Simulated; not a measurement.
CsCaH3:
```yaml
crystal:
  lattice:
    - [4.54054, 0.00000, 0.00000]
    - [0.00000, 4.54054, 0.00000]
    - [0.00000, 0.00000, 4.54054]
  atoms:
    - { symbol: Cs, position: [0.00000, 0.00000, 0.00000] }
    - { symbol: Ca, position: [0.50000, 0.50000, 0.50000] }
    - { symbol: H, position: [0.50000, 0.00000, 0.50000] }
    - { symbol: H, position: [0.00000, 0.50000, 0.50000] }
    - { symbol: H, position: [0.50000, 0.50000, 0.00000] }
```

Tensor components refer to the Cartesian frame of this cell.

Q: Give the high-frequency dielectric tensor and the Born effective charge tensors of the independent atoms from DFPT, PBEsol (plane waves, PAW).

A: 
ε∞:
```
3.66  0.00  0.00
0.00  3.66  0.00
0.00  0.00  3.66
```
Z* of atom 1 (Cs), rows: field, columns: displacement, in e:
```
1.11  0.00  0.00
0.00  1.11  0.00
0.00  0.00  1.11
```
Z* of atom 2 (Ca), rows: field, columns: displacement, in e:
```
1.92  0.00  0.00
0.00  1.92  0.00
0.00  0.00  1.92
```
Z* of atom 3 (H), rows: field, columns: displacement, in e:
```
-0.95   0.00   0.00
 0.00  -1.13   0.00
 0.00   0.00  -0.95
```

Space group Pm-3m (cubic perovskite). The workflow started from a Materials Project entry (that database holds measured and hypothetical structures alike); the Crystallography Open Database copy checked does not list it. Whether it is the stable phase at ambient conditions was not checked. The PBEsol relaxation kept the symmetry of its start; its stability against distortions is not shown here. Scalar-relativistic: spin–orbit coupling is off unless named, which matters more the heavier the elements.

Potentials: the later of the program's two PAW sets.
